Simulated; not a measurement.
Question: Each is relaxed and computed with an electronic-structure code at the PBE level (PAW). Which is the only metal?
A. Si3Ge, P-4m2 (Si on 2g, Si on 1a, Ge on 1c)
B. SiW, CsCl type
C. SiCO4, I-4 (Si on 2a, C on 2c, O on 8g)
D. SiGe, Cm (Pearson symbol mS32)

Answer: B, SiW, CsCl type. SiW: metal; SiGe: gap 0.39 eV (direct); SiCO4: gap 6.89 eV (indirect); Si3Ge: gap 0.39 eV (indirect). Constructed cells (a structure type filled with these elements, in neither database checked): SiW, CsCl type. Typed or built starts, not in the databases checked: SiGe, Cm (Pearson symbol mS32); SiCO4, I-4 (Si on 2a, C on 2c, O on 8g); Si3Ge, P-4m2 (Si on 2g, Si on 1a, Ge on 1c). All cells were relaxed under the symmetry of their starts (and spin orders); stability against distortions was not tested throughout. Named crystals with no word on spin ran without spin polarisation. Scalar-relativistic: spin–orbit coupling is off unless named, which matters more the heavier the elements.

Potentials: the earlier of the program's two PAW sets.
